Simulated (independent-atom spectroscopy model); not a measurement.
## Photoelectron survey of Cs₂Mo₃O₁₀

Material: Cs₂Mo₃O₁₀, density 4.079 g/cm³ (from a DFT-relaxed cell). Peak areas are calculated for a homogeneous solid (computed cross sections, dipole angular factors, TPP-2M paths, tabulated binding energies of the elements, no chemical shifts). The TPP-2M gap parameter is set to 0, which shortens the paths if the solid is an insulator. Listed are full shells bound by more than 14 eV, with kinetic energy above 150 eV and area above 1 % of the strongest (a doublet is listed only if both partners pass the cuts on binding and kinetic energy, and then whole if its stronger partner passes 1 %); Auger lines and the 2s levels of N, O and F are left out, and shallow levels are bands in real solids.

Conditions: photon energy 1486.7 eV, 60° between source and analyser.

```
binding energy (eV)  assignment  relative intensity
               22.7       Cs 5s                 1.4
               35.5    Mo 4p3/2                 9.3
               37.6    Mo 4p1/2                 4.8
               63.2       Mo 4s                 4.8
               77.5    Cs 4d5/2                21.4
               79.8    Cs 4d3/2                14.8
              161.3    Cs 4p3/2                17.2
              172.4    Cs 4p1/2                 8.4
              227.9    Mo 3d5/2                52.1
              231.1    Mo 3d3/2                35.9
              232.3       Cs 4s                 7.0
              394.0    Mo 3p3/2                51.8
              411.6    Mo 3p1/2                26.1
              506.3       Mo 3s                19.4
              532.0        O 1s                77.3
              726.6    Cs 3d5/2               100.0
              740.5    Cs 3d3/2                68.2
             1003.0    Cs 3p3/2                36.4
             1071.0    Cs 3p1/2                15.2
             1211.0       Cs 3s                 8.5
```

Question: How do the shares of the listed intensity compare with the atomic fractions?

Answer: Cs: 51.5 % of the intensity, 13.3 % of the atoms; Mo: 35.2 % of the intensity, 20.0 % of the atoms; O: 13.3 % of the intensity, 66.7 % of the atoms. Subshell cross sections and mean free paths differ from peak to peak.
